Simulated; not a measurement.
A run. Input:

Input:
```yaml
crystal:
  lattice:
    - [-2.9266414473, 2.9266414473, 2.7329804533]
    - [2.9266414473, -2.9266414473, 2.7329804533]
    - [2.9266414473, 2.9266414473, -2.7329804533]
  atoms:
    - { symbol: Rb, position: [0.0, 0.0, 0.0] }
kpoints:
  mp_grid: { grid: [10, 10, 10] }
hamiltonian:
  xc: r2scan
  dispersion: d4
  pseudopotentials: { kind: paw }
scf:
  occupations: { method: gaussian, width: 0.1 }
relax:
  f_tol: 0.01
  max_steps: 60
  cell: { stress_tol: 0.004 }
output: { eigenvalues: true }
```

Output (shortened):

```
Pseudopotential: Rb, paw, valence charge 9
Functional definition: r2SCAN
Crystal: 1 atoms, lattice volume = 93.634 Å³
Basis set: ecut = 500 eV, 2377 PW (Γ), exchange–correlation on 160×160×160 points (64 copies of the dense FFT grid, shifted against one another)
Bands: 9, of which v1, the nominal top of the filled ones, is band 5 counted from 1 (4 counted from 0)
Symmetry: 16 space group operations
Space group: I4/mmm (ITA 139), of the structure as read, at distance tolerance 4.5e-5 Å
k-points: 102 of 1000
SCF 1 converged in 7 iterations: F = -3278.017627 eV  dr2 = 3.00e-9
relax step   1: F+E_penalty+E_count = -3278.01762731 eV  Δ(F+E_penalty+E_count) = +0.000e0 eV  max|allowed force component| = 0.000e0 eV/Å  Δτ_max = 0.0000 Å  P = +0.003 GPa  Ω = 93.634 Å³  (7 SCF iters, dr2 threshold 1.00e-7 eV, accepted)
Crystal: 1 atoms, lattice volume = 93.642 Å³
SCF 2 converged in 3 iterations: F = -3278.017630 eV  dr2 = 4.50e-10
relax step   2: F+E_penalty+E_count = -3278.01763033 eV  Δ(F+E_penalty+E_count) = -3.018e-6 eV  max|allowed force component| = 0.000e0 eV/Å  Δτ_max = 0.0000 Å  P = +0.002 GPa  Ω = 93.642 Å³  energy of the carried Pulay correction = -3.308e-7 eV  (3 SCF iters, …
Crystal: 1 atoms, lattice volume = 93.836 Å³
Basis set: ecut = 500 eV, 2379 PW (Γ), exchange–correlation on 160×160×160 points (64 copies of the dense FFT grid, shifted against one another)
SCF 3 converged in 7 iterations: F = -3278.017679 eV  dr2 = 4.84e-10
relax step   3: F+E_penalty+E_count = -3278.01767913 eV  Δ(F+E_penalty+E_count) = -4.881e-5 eV  max|allowed force component| = 0.000e0 eV/Å  Δτ_max = 0.0000 Å  P = -0.004 GPa  Ω = 93.836 Å³  energy of the carried Pulay correction = -8.894e-6 eV  (7 SCF iters, …
Crystal: 1 atoms, lattice volume = 93.851 Å³
SCF 4 converged in 8 iterations: F = -3278.017683 eV  dr2 = 3.83e-12
relax step   4: F+E_penalty+E_count = -3278.01768269 eV  Δ(F+E_penalty+E_count) = -3.552e-6 eV  max|allowed force component| = 0.000e0 eV/Å  Δτ_max = 0.0000 Å  P = -0.004 GPa  Ω = 93.851 Å³  energy of the carried Pulay correction = -9.399e-6 eV  (8 SCF iters, …
Crystal: 1 atoms, lattice volume = 93.826 Å³
SCF 5 converged in 7 iterations: F = -3278.017685 eV  dr2 = 4.56e-11
relax step   5: F+E_penalty+E_count = -3278.01768540 eV  Δ(F+E_penalty+E_count) = -2.711e-6 eV  max|allowed force component| = 0.000e0 eV/Å  Δτ_max = 0.0000 Å  P = -0.003 GPa  Ω = 93.826 Å³  energy of the carried Pulay correction = -8.082e-6 eV  (7 SCF iters, …
Crystal: 1 atoms, lattice volume = 93.775 Å³
SCF 6 converged in 9 iterations: F = -3278.017689 eV  dr2 = 6.10e-15
relax step   6: F+E_penalty+E_count = -3278.01768874 eV  Δ(F+E_penalty+E_count) = -3.343e-6 eV  max|allowed force component| = 0.000e0 eV/Å  Δτ_max = 0.0000 Å  P = -0.002 GPa  Ω = 93.775 Å³  energy of the carried Pulay correction = -5.588e-6 eV  (9 SCF iters, accepted)
Crystal: 1 atoms, lattice volume = 93.775 Å³
SCF 7 converged in 8 iterations: F = -3278.017694 eV  dr2 = 6.71e-15
relax step   7: F+E_penalty+E_count = -3278.01769373 eV  Δ(F+E_penalty+E_count) = -4.985e-6 eV  max|allowed force component| = 0.000e0 eV/Å  Δτ_max = 0.0000 Å  P = -0.002 GPa  Ω = 93.775 Å³  stress off target by 2.32e-3 GPa  SCF on the basis re-selected at …
SCF converged after 8 iterations
Free energy (F): -3278.017694 eV
Harris-Foulkes:  -3278.017694 eV  (|F-HF|=3.18e-12)
Internal energy: -3278.012614 eV  (E = F + TS)
E sigma→0 (E₀):  -3278.015154 eV
Entropy (-TS):   -0.005080 eV (-5.080 meV/atom)
Fermi energy:    1.874729 eV
--- Per-component energies (eV) ---
  E_band       = -125.966734
  E_kinetic    = 191.285188
  E_local      = -714.296978  (includes V_loc(G=0)·N_el)
  E_nonlocal   = 172.493473
  E_hartree    = 201.259858
  E_xc         = -123.015490
  E_vxc        = -148.738023  (∫ρ·V_xc dr)
  E_paw        = -2634.818567  (= ΣΔE_a)
  E_vpaw       = -37.517370  (= ΣTr[D̂ρ^β])
  E_aug_tail   =  0.000000  (compensation charges beyond the density's cutoff)
  E_vtau       = 8.287259  (kinetic-family band-sum trace: ∫τ·v_τ [+ j·A + Jᵃ·Aᵃ] dr)
  E_ewald      = -370.752407
  E_disp       = -0.020764  (pairwise vdW)
  E_core_change = -0.146927  (= ΣΔE_core)
  E_smearing   = -0.005080  (= −TS)
  E_closure    =  0.000000  (closes the sum)
  Σ components = -3278.017694   (vs F -3278.017694, Δ=0.00e0)
--- Forces (eV/Å), atoms counted from 1 ---
  atom   1  Rb     0.00000000     0.00000000     0.00000000
  max |Σ_I F_I| component: 0.0 eV/Å
--- Stress (GPa, compression-positive) ---
       -0.001776       0.000000       0.000000
        0.000000      -0.001776       0.000000
        0.000000       0.000000      -0.002320
  P = ⅓ Tr σ = -0.0020 GPa (-0.020 kbar)
--- Band table (eV; the first three rows and the last of 102) ---
  k-point 0: bands = ["-28.2504", "-11.7279", "-11.7276", "-11.7276", "-0.1794", "5.7766", "6.0628", "6.0628", "6.7219"]
  k-point 1: bands = ["-28.2501", "-11.7362", "-11.7304", "-11.7274", "-0.0616", "5.5665", "5.8978", "6.1740", "6.4892"]
  k-point 2: bands = ["-28.2491", "-11.7586", "-11.7370", "-11.7269", "0.2823", "4.8630", "5.5575", "6.4767", "6.5034"]
  k-point 101: bands = ["-28.2435", "-11.7923", "-11.7923", "-11.7839", "3.1356", "3.2888", "5.1332", "5.1332", "5.6888"]
--- Relaxed structure (6 steps of the walk, 6 accepted, 1 SCFs on fresh bases) ---
  F+E_penalty+E_count = -3278.01769373 eV   max|allowed force component| = 0.000e0 eV/Å   (the final SCF, on the basis selected at the relaxed cell)
  cell:  # Å, volume = 93.7752 Å³
    - [-2.911318858519842, 2.911318858519842, 2.7659773334579394]
    - [2.911318858519842, -2.911318858519842, 2.7659773334579394]
    - [2.911318858519842, 2.911318858519842, -2.7659773334579394]
  atoms:
    - { symbol: Rb, position: [0.0, 0.0, 0.0] }
```

Cost: very roughly 80 core-seconds on shared cores.

The first step of the workflow began from a Materials Project structure, measured or hypothetical; the Crystallography Open Database copy checked does not list it. It is not the phase usual at ambient conditions (space group No. 229). The r²SCAN+D4 relaxation kept the symmetry of its start; whether a distortion lowers the energy is not shown. The cell is the body-centred cubic one slightly squashed along c, and the energy hardly changes with this shape: one k-mesh and this stress tolerance neither settle the ratio of c to a nor show a minimum apart from the cubic phase. The pairwise dispersion correction was not fitted to metals. Spin–orbit coupling is left out wherever it is not named.

Potentials: the later of the program's two PAW sets.

The program is a plane-wave DFT code.
